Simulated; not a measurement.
In r²SCAN+D4 (plane waves, PAW), Si₂MoN₄ in the hexagonal phase (P6_3/mmc; Mo on 2c, N on 4f, Si on 4f, N on 4e) relaxes to a = 2.887 Å, c = 20.828 Å. Mo has 6 nearest neighbours from 2.08 Å (trigonal prismatic); Si has 4 nearest neighbours from 1.73 Å (tetrahedral); N on 4e has 3 nearest neighbours from 1.74 Å (trigonal pyramidal). Against the elements it lies at -1.13 eV/atom, with no fitted shifts.

The Kohn–Sham gap is 1.84 eV (indirect). The valence maximum lies at Γ and the conduction minimum on the H–K line, 6 % of the way from H (4 equivalent valleys). HSE06 on the same cell gives 2.32 eV. Gap from r²SCAN+D4 with spin–orbit coupling: 1.84 eV. The hole mass is 1.1, 1.1, 1.4 mₑ (principal values). The magnetic state found is non-magnetic (starting moments vanished).

Bader charges are Mo +1.78, N -2.38 to -1.70, Si +3.18 e.

The start of the workflow was typed in or built on a structure type; neither database checked (COD, Materials Project) lists it. Its standing as an ambient phase is unchecked. The r²SCAN+D4 relaxation kept the symmetry of its start; whether a distortion lowers the energy is not shown. The workflow began spin-polarised and lost its moments. The references are the lowest solids computed at this level, not always the standard phases (solids in place of the gases). Scalar-relativistic: spin–orbit coupling is off unless named, which matters more the heavier the elements.

Potentials: the earlier of the program's two PAW sets. The files were generated under PBE; for other functionals the program regenerates the frozen cores, and for LDA and PBEsol the local potential too.
